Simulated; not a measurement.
hypothetical SnO$_{2}$ (space group P4_2/nmc)

```
CELL_PARAMETERS angstrom
      3.59271     0.00000     0.00000
      0.00000     3.59271     0.00000
      0.00000     0.00000     5.53234
ATOMIC_POSITIONS crystal
  Sn 0.00000 0.00000 0.00000
  Sn 0.50000 0.50000 0.50000
  O  0.00000 0.50000 0.17682
  O  0.00000 0.50000 0.67682
  O  0.50000 0.00000 0.32318
  O  0.50000 0.00000 0.82318
```

The atoms are displaced by Q × the pattern below (from a DFPT mode at Γ, largest move 1; Q in Å), at fixed cell. It is one choice among 2 degenerate patterns.

| atom | x | y | z |
|---|---|---|---|
| Sn1 | 0.000 | -0.042 | 0.000 |
| Sn2 | 0.000 | 0.042 | 0.000 |
| O3 | 0.000 | 0.028 | 0.000 |
| O4 | 0.000 | -1.000 | 0.000 |
| O5 | 0.000 | -0.028 | 0.000 |
| O6 | 0.000 | 1.000 | 0.000 |

The numbers are results of PBE (plane waves to 420 eV, PAW, scalar-relativistic), not measurements. k mesh 9×9×6 (Γ-centred), Fermi-Dirac smearing 0.05 eV. E stands for the smeared free energy. SnO2 was placed on the given prototype; in this space group it isn't among the measured cells at hand, so it is a hypothetical phase, unless it forms under other conditions; the measured ambient cells at hand have space group No. 136. SnO2 was relaxed with its symmetry unable to fall. ΔE is measured from the undisplaced structure.

What ΔE (meV/cell) does the calculation give at Q (Å) = -0.100, -0.083, -0.033, -0.017, 0.017, 0.033, 0.050, 0.067?


```tsv
Q (Å)	ΔE (meV/cell)
-0.100	68.9
-0.083	47.7
-0.033	7.6
-0.017	1.9
0.017	1.9
0.033	7.6
0.050	17.1
0.067	30.5
```

(A displaced cell: forces are minus the slopes of the energy, force constants its curvatures, and phonons follow from these.)
